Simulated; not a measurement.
# Structure relaxation, AlNi3

The start is a generated cell, AlNi3 built in the AFLOW prototype AB3_oC8_65_a_bf (L1_3, as in CdPt3). The cell and all atomic positions are relaxed at zero pressure with PBEsol (plane waves to 420 eV, PAW, scalar-relativistic). The first steps use a coarse 8×8×13 k-mesh.

Input geometry:
```
AlNi3
1.0
    2.54275    -3.43931     0.00000
    2.54275     3.43931     0.00000
    0.00000     0.00000     2.50973
Al Ni
1 3
Direct
  0.00000   0.00000   0.00000
  0.50000   0.50000   0.00000
  0.00000   0.50000   0.50000
  0.50000   0.00000   0.50000
```
Spin-polarised start, with parallel moments on Ni.

Task: How do the shortest distances between atoms change?

Result: The closest pairs of elements (up to four, under 3.6 Å), start → end: Ni–Ni 2.48 → 2.45 Å; Al–Ni 2.48 → 2.45 Å; Al–Al 2.51 → 2.66 Å.

Task: What band gap does the relaxed structure have at this level?

Result: No gap (metallic).

Task: Write out the relaxed structure.

Result: 
```cif
data_Al2Ni6
_chemical_formula_sum 'Al2 Ni6'
_space_group_name_H-M_alt 'Cmmm'
_space_group_IT_number 65
_space_group_name_Hall '-C 2 2'
_cell_length_a 5.08680
_cell_length_b 6.46662
_cell_length_c 2.66488
_cell_angle_alpha 90.000
_cell_angle_beta 90.000
_cell_angle_gamma 90.000
loop_
_atom_site_label
_atom_site_type_symbol
_atom_site_symmetry_multiplicity
_atom_site_Wyckoff_symbol
_atom_site_fract_x
_atom_site_fract_y
_atom_site_fract_z
_atom_site_occupancy
Al1 Al 2 a 0.00000 0.00000 0.00000 1
Ni1 Ni 2 b 0.00000 0.50000 0.00000 1
Ni2 Ni 4 f 0.25000 0.25000 0.50000 1
```
(The calculation used a cell of 4 atoms; values per cell refer to that cell.)

The space group stays Cmmm (No. 65) (the run could not lower it); the end is AFLOW prototype AB3_oC8_65_a_bf (L1_3, as in CdPt3), with 4 atoms in the primitive cell. Final values are on a 12×12×17 k-mesh of the relaxed cell. No spin polarisation in the result: the starting moments vanished. A magnetic state may lie lower.

The run could not lose the symmetry of its start, so the end can be a saddle point.

All atoms sit on sites fixed by symmetry, so only the cell could relax.

The relaxed structure here is a generated cell of AlNi3: the first start was made by placing the elements on the sites of a structure type, and the end was not matched to a known phase here, so it may be hypothetical. Known forms of AlNi3 include space group No. 221.
